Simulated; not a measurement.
## HfN₄Si₂ as a free-standing sheet: computed properties

HfN4Si2:
```
CELL_PARAMETERS angstrom
      3.02288     0.00000     0.00000
     -1.51144     2.61789     0.00000
      0.00000     0.00000    40.00000
ATOMIC_POSITIONS crystal
  N  0.33333 0.66667 0.41455
  Si 0.66667 0.33333 0.42619
  N  0.66667 0.33333 0.46965
  Hf 0.00000 0.00000 0.50000
  N  0.33333 0.66667 0.53035
  Si 0.33333 0.66667 0.57381
  N  0.66667 0.33333 0.58545
```
Free-standing layer in the xy plane with vacuum along z and no interaction between images.

Method: r²SCAN+D4 (plane waves, PAW). Lattice and atoms are relaxed at this level; other levels are named.

### Structure

```
Property                                     Value
-------------------------------------  -----------
In-plane lattice                       a = 3.023 Å
Distance between the outermost nuclei       6.84 Å
```

### Electronic structure

```
Item                                                                                             Value
--------------------------------------------------------------------  --------------------------------
Band gap                                                                            1.51 eV (indirect)
Valence-band maximum                                                                              at Γ
Conduction-band minimum                                                                           at M
Ionisation potential (Kohn–Sham)                                                               6.51 eV
Electron affinity (Kohn–Sham)                                                                  5.00 eV
Electron effective mass, in the valley at M                             0.20 along x, 1.1 along y (mₑ)
Hole effective mass, in the valley at Γ                               band 1: 0.98 mₑ; band 2: 0.30 mₑ
Electron effective mass with spin–orbit coupling, in the valley at M    0.20 along x, 1.1 along y (mₑ)
Hole effective mass with spin–orbit coupling, in the valley at Γ                               0.47 mₑ
Gap with spin–orbit coupling                                                                   1.48 eV
HSE06 gap on the r²SCAN+D4 cell                                                                2.16 eV
HSE06 ionisation potential                                                                     7.06 eV
```

### Charges

```
Property                                       Result
-------------  --------------------------------------
Bader charges  N -2.33 to -1.99, Si +3.13, Hf +2.38 e
```

Space group P-3m1 (MA2Z4 (octahedral core, outer Z over the far inner Z)-type). The layer was typed in or built on a layer type; whether it exists free-standing was not checked. Symmetry was held in the r²SCAN+D4 relaxation; whether a distortion lowers the energy is not shown. No spin polarisation was allowed. Spin–orbit coupling is left out wherever it is not named.

Potentials: the later of the program's two PAW sets.
